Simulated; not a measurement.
TiO₂ (anatase, space group No. 141) at seven volumes, DFT-LDA with PAW potentials, shape and atoms relaxed at each. One row is withheld.

| V (Å³/atom) | P (GPa) | gap on the k-mesh (eV) |
|---|---|---|
| 10.026 | 19.52 | 1.84 |
| 10.356 | 12.47 | 1.96 |
| 10.687 | 5.99 | 2.05 |
| 11.017 | 0.00 | 2.10 |
| 11.348 | -5.48 | 2.13 |
| 11.678 | ? | ? |
| 12.009 | -14.78 | 2.13 |

Fit the shown pressures and predict the withheld one.

P = (3/2)B₀(x^(7/2) − x^(5/2))[1 + (3/4)(B′ − 4)(x − 1)] with x = (V₀/V)^(2/3). Least squares on the six rows gives V₀ = 11.017 Å³/atom, B₀ = 189 GPa, B′ = 2.10. At V = 11.678, x = 0.9619 and P = -10.33 GPa. The run itself gave -10.41 GPa.

Do the same for the gap.

A parabola in y = ln(V/V₀) gives E_g = 2.10 + (1.5)y + (-14)y² eV; at y = 0.0583 that is 2.14 eV. The run gave 2.14 eV.

Space group I4_1/amd (anatase). Symmetry was held in the LDA relaxation; of distortions, only those at the zone centre were tested. No spin polarisation was allowed.

Potentials: the later of the program's two PAW sets.
